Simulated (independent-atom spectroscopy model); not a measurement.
# CeCo₂Ge₂: photoelectron survey

Material: CeCo₂Ge₂, density 8.102 g/cm³ (from a DFT-relaxed cell). Peak areas are calculated for a homogeneous solid (computed cross sections, dipole angular factors, TPP-2M paths, tabulated binding energies of the elements, no chemical shifts). The TPP-2M gap parameter is set to 0, which shortens the paths if the solid is an insulator. Listed are full shells bound by more than 14 eV, with kinetic energy above 150 eV and area above 1 % of the strongest (a doublet is listed only if both partners pass the cuts on binding and kinetic energy, and then whole if its stronger partner passes 1 %); Auger lines and the 2s levels of N, O and F are left out, and shallow levels are bands in real solids.

Conditions: photon energy 1486.7 eV, 54.7° between source and analyser.

```csv
binding energy (eV),assignment,relative intensity
17.0,Ce 5p3/2,3.1
19.8,Ce 5p1/2,1.5
29.2,Ge 3d5/2,10.8
29.8,Ge 3d3/2,7.4
37.8,Ce 5s,1.6
58.9,Co 3p3/2,16.0
59.9,Co 3p1/2,8.3
101.0,Co 3s,10.1
109.0,Ce 4d,43.3
120.8,Ge 3p3/2,29.3
124.9,Ge 3p1/2,15.2
180.1,Ge 3s,14.6
206.5,Ce 4p3/2,17.7
223.2,Ce 4p1/2,8.5
291.0,Ce 4s,6.9
778.1,Co 2p3/2,92.3
793.2,Co 2p1/2,47.1
883.8,Ce 3d5/2,100.0
902.4,Ce 3d3/2,67.7
925.1,Co 2s,31.5
1187.0,Ce 3p3/2,27.2
1217.0,Ge 2p3/2,95.9
1248.1,Ge 2p1/2,46.2
1274.0,Ce 3p1/2,10.0
```

Problem. How do the shares of the listed intensity compare with the atomic fractions?

Solution. Ce: 40.4 % of the intensity, 20.0 % of the atoms; Ge: 30.8 % of the intensity, 40.0 % of the atoms; Co: 28.8 % of the intensity, 40.0 % of the atoms. Subshell cross sections and mean free paths differ from peak to peak.
